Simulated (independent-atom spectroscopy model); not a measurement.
## SrLaVO₄: microprobe k-ratios

Material: SrLaVO₄, density 5.744 g/cm³ (from a DFT-relaxed cell). Simulated microprobe data: single-scattering Monte Carlo (8000 tracks, Dirac elastic cross sections, Joy-Luo stopping), k-ratios against notional pure-element standards, absorption on the way out, no fluorescence or Coster-Kronig feeding. H to Be give no line. Absorption of lines under 1 keV comes from tables that are poor there, so their k-ratios are uncertain by tens of per cent; lines near an edge of the matrix are ill-defined too.

Beam 20 keV at normal incidence, take-off angle 52.5°.

```tsv
line	mass share (%)	k-ratio	k / mass fraction	escaping fraction	mean depth (nm)
Sr Lα	25.7	0.182	0.71	0.55	500
La Lα	40.7	0.362	0.89	0.92	440
V Kα	14.9	0.147	0.99	0.93	440
O Kα	18.7	0.0628	0.34	0.16	540
```

Run: 1.2 s of CPU time on 1 thread of Intel(R) Xeon(R) Processor @ 2.60GHz (shared host), peak memory 0.87 GiB. The time includes the standards where they had not yet been cached.
